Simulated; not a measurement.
Clean, relaxed (010) surface of P, space group Cmce (No. 64) (top face towards +c; atoms held fixed, by place in the list: 1, 2, 3, 4):

```
CELL_PARAMETERS angstrom
3.32252 0.00000 0.00000
0.00000 4.16686 0.00000
0.00000 0.00000 24.26412
ATOMIC_POSITIONS crystal
P 0.50000 0.92810 0.35031
P 0.00000 0.57190 0.35031
P 0.50000 0.07190 0.43968
P 0.00000 0.42810 0.43968
P 0.00000 0.92782 0.55997
P 0.50000 0.57218 0.55997
P 0.00000 0.07324 0.64913
P 0.50000 0.42676 0.64913
```

These are results of an electronic-structure code, DFT PBE+D3(BJ), scalar-relativistic, plane waves, PAW, not measurements. Plane waves to 420 eV, a k mesh through Γ of 9×7×1 on the computed 8-atom cell and Gaussian smearing (0.10 eV); no spin polarisation. A dipole correction removes the field between periodic images along c.

With the adsorbate the run is spin-polarised, so any moments that the slab's own atoms take up count into E_ads.

Co (atom) is adsorbed on the top face, one adsorbate per 13.8 Å², and relaxed from 3 starting sites (fractions of a and b). E_ads counts from the clean slab and the free adsorbate (spin-polarised where it has unpaired electrons); negative means bound. Heights count from the highest slab atom after relaxation. Δp counts per cell along +c. Bonded neighbours lie within 1.25 times the sum of covalent radii (1.35 for H) and, on that scale, within 12 % of the closest. With the adsorbate the cell is lengthened along c to keep the vacuum.

```csv
start,ends at,E_ads (eV),height (Å),shortest contact,Δp (e·Å)
"top (P) at (0.00, 0.07)","(0.00, 0.61), 4 bonded neighbours (P)",-4.70,0.77,Co–P 2.08 Å,+0.037
"hollow (P-P-P) at (0.50, 0.86)","(0.50, 0.91), 4 bonded neighbours (P)",-4.70,0.77,Co–P 2.08 Å,+0.037
"bridge (P-P) at (0.25, 0.75)","(0.25, 0.75), 2 bonded neighbours (P)",-3.82,1.35,Co–P 2.07 Å,+0.056
```


Each end is the local minimum or symmetric point that its start leads to. The slab is only 7.3 Å thick, so the energies aren't converged with thickness.

The ends differ in their magnetic moment (0.0, 0.0, 1.0 μB a cell), so part of the order can come from the spin state that each run reached.

Wall time of the runs, where recorded: PBE+D3(BJ) cell relaxation (4 atoms), 1.7 min on one thread; PBE+D3(BJ) single point, 2.9 min on one thread; PBE+D3(BJ) relaxation (4 runs, 8 to 9 atoms), 1.7 to 11 min each on 1 to 2 threads. They ran on various Arm Neoverse and Intel Xeon processors (where recorded). Launch command of the longest: `dft run input.yaml --threads 2 --pin off --max-ram 5120MiB --backend cpu --events-out ev --progress --plain --runs-dir out`. Each time covers all that its run computed. Some hosts were shared, so the times are rough. The program was a development build.
